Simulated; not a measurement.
## Data sheet: Ce (DFT)

Ce:
```yaml
crystal:
  lattice:
    - [0.00000, 2.36589, 2.36589]
    - [2.36589, 0.00000, 2.36589]
    - [2.36589, 2.36589, 0.00000]
  atoms:
    - { symbol: Ce, position: [0.00000, 0.00000, 0.00000] }
```

Space group Fm-3m (No. 225), fcc (Cu type); conventional cell a = b = c = 4.732 Å, α = β = γ = 90.00°.

Method: the unnamed program at the PBE level (PAW). The cell and atoms are relaxed at this level. Other levels are named where they apply.

### Cell and energy

- Volume per atom: 26.49 Å³
- Density: 8.78 g/cm³

### Electronic structure

- Electronic character = metallic (no gap)
- Density of states at the Fermi level = 2.1 states/eV per atom (mean over ±0.08 eV)

### Magnetism

Magnetic order: non-magnetic (starting moments vanished)

### Mechanics

* **Bulk modulus (Birch–Murnaghan fit)**: 38.4 GPa
* **Pressure derivative B′**: 3.9
* **Elastic constants (relaxed ions, GPa)**: C11 = 59.8, C12 = 25.8, C44 = 49.9
* **Mechanical stability**: stable (all eigenvalues of C positive)
* **Hill bulk and shear moduli**: 37.1 and 32.4 GPa
* **Young's modulus**: 75.4 GPa
* **Poisson's ratio**: 0.16
* **Debye temperature from the elastic constants**: 211 K

Its a lies over 2 % below tabulated measurements, which for a 4f metal can also mean another valence state (as α- against γ-cerium).

The PBE relaxation kept the symmetry of its start. The workflow began spin-polarised and lost its moments. The volume lies over 15 % below that of the usual cell of this phase: another minimum, or an error of the functional. The 4f shell is in the valence. No Hubbard U is applied. As this level gives no gap, shear constants depend on the k-mesh and smearing (Fermi–Dirac, 0.1 eV here). On the denser mesh and wider smearing of the elastic run this cell carries a stress of 0.4 GPa. Scalar-relativistic: spin–orbit coupling is off unless named, which matters more the heavier the elements.

Potentials: the later of the program's two PAW sets.
